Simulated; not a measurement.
A bilayer cut from bulk BN (h-BN type, space group P6_3/mmc), in the bulk's stacking and in-plane cell, with 15 Å of vacuum. The upper layer (atoms 3 to 4) slides over the lower.

```xyz
4
Lattice="2.5058 0.0000 0.0000 1.2529 2.1701 0.0000 0.0000 0.0000 18.3081" Properties=species:S:1:pos:R:3 pbc="T T T"
B      2.5058     1.4467     7.4730
N      1.2529     0.7234     7.4713
B      1.2529     0.7234    10.8351
N      2.5058     1.4467    10.8368
```

In-plane vectors a = (2.506, 0.000) Å, b = (1.253, 2.170) Å, area 5.44 Å². The shift is s times the vector a + b (length 4.340 Å), so s = 1 restores the start. Atoms relax along the normal only. γ = [E(shift) − E(0)] / area.

Calculation: PBE-D3(BJ) (plane waves to 420 eV, PAW, scalar-relativistic). k mesh 15×15×1 (Γ-centred), Fermi-Dirac smearing 0.05 eV. Energies are extrapolated to zero smearing. BN was relaxed with its symmetry unable to fall. The PAW data are the program's earlier set. The zero of γ is zero shift.

```tsv
s	γ (mJ/m²)
0.000	0.0
0.083	5.4
0.167	11.8
0.250	11.5
0.333	8.7
0.417	withheld
0.500	31.5
0.583	47.4
0.667	53.2
0.750	47.1
0.833	29.6
0.917	8.6
```

Question: Fit a Fourier form (three harmonics of 1 − cos and sin) to the given rows and predict γ at s = 0.417.

Answer: Least squares on the 11 given rows: γ = (14.02)·[1 − cos(2πs)] + (-17.84)·sin(2πs) + (6.70)·[1 − cos(4πs)] + (7.98)·sin(4πs) + (1.82)·[1 − cos(6πs)], in mJ/m²; root-mean-square residual 0.26 mJ/m². At 0.417 the fit gives 15.5 mJ/m²; the calculation gives 14.9 mJ/m², so the interpolation is off by 0.6 (+4.0 %). 

(The slope of γ gives the shear force per area between the displaced halves; near zero shift its curvature is an elastic stiffness.)
